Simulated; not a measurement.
One crystal and one scan (energy against volume) at two levels, PBE (plane waves to 420 eV, PAW, scalar-relativistic) and PBEsol (plane waves to 420 eV, PAW, scalar-relativistic), each from its own relaxed cell and on its own mesh.

The crystal is hypothetical TaAs (CsCl type); the cell is scaled evenly about its relaxed volume V₀.

E stands for the smeared free energy. Spin-orbit coupling is left out, though Ta is heavy. TaAs is run without spin polarisation. TaAs was placed on the CsCl prototype; in this space group it isn't among the measured cells at hand, so it is a hypothetical phase, unless it forms under other conditions. TaAs was relaxed with its symmetry unable to fall. Both scans cover V/V₀ from 0.940 to 1.060.

```tsv
quantity	run 1	run 2
Lattice constant a (Å)	3.215	3.178
Pressure at the smallest volume (GPa)	12.7	13.8
Energy cost of the largest compression (meV/atom)	37	39
Energy cost of the largest expansion (meV/atom)	30	32
Bulk modulus B₀ (third-order Birch-Murnaghan fit) (GPa)	179.1	195.0
Pressure for 5 % compression (fit) (GPa)	10.3	11.2
```

Question: Which run is which level?

Answer: Run 1 is PBE, run 2 is PBEsol. PBE gives the higher value for: lattice constant a. PBE gives the lower value for: pressure at the smallest volume; bulk modulus B₀; pressure for 5 % compression.

(A scan under strain: stresses follow from slopes of the energy per volume, elastic moduli from its curvatures.)
